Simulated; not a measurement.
InRu3N:
```yaml
crystal:
  lattice:
    - [4.03663, 0.00000, 0.00000]
    - [0.00000, 4.03663, 0.00000]
    - [0.00000, 0.00000, 4.03663]
  atoms:
    - { symbol: In, position: [0.00000, 0.00000, 0.00000] }
    - { symbol: Ru, position: [0.00000, 0.50000, 0.50000] }
    - { symbol: Ru, position: [0.50000, 0.00000, 0.50000] }
    - { symbol: Ru, position: [0.50000, 0.50000, 0.00000] }
    - { symbol: N, position: [0.50000, 0.50000, 0.50000] }
```

Relaxed with PBEsol. Special points in fractions of this cell's reciprocal vectors: Γ (0.000, 0.000, 0.000); X (0.000, 0.500, 0.000); M (0.500, 0.500, 0.000); R (0.500, 0.500, 0.500).

**Question.** List the band energies nearest the Fermi level at these points for the unnamed program at the PBEsol level (PAW).

**Answer.** In eV from the Fermi level; about four levels below and three above (degenerate sets whole), none deeper than 8.9 eV; points with the same levels are listed once.

| k | below | above |
|---|---|---|
| Γ | -0.93 -0.93 -0.93 -0.91 -0.91 | 1.05 1.05 1.05 |
| X | -1.11 -0.35 -0.01 -0.01 | 1.05 3.14 3.17 |
| M | -1.25 -0.96 -0.93 -0.41 | 0.31 0.57 1.59 1.59 |
| R | -1.75 -1.75 -1.75 -0.35 -0.35 | 0.84 0.84 0.84 |

Space group Pm-3m (anti-perovskite). The start of the workflow was typed in or built on a structure type; neither database checked (COD, Materials Project) lists it. Its standing as an ambient phase is unchecked. The cell was relaxed with PBEsol under the symmetry of its start; whether a distortion lowers the energy is not shown. The workflow began spin-polarised and lost its moments. Spin–orbit coupling is left out wherever it is not named.

Potentials: the earlier of the program's two PAW sets. The files were generated under PBE; for other functionals the program regenerates the frozen cores, and for LDA and PBEsol the local potential too.
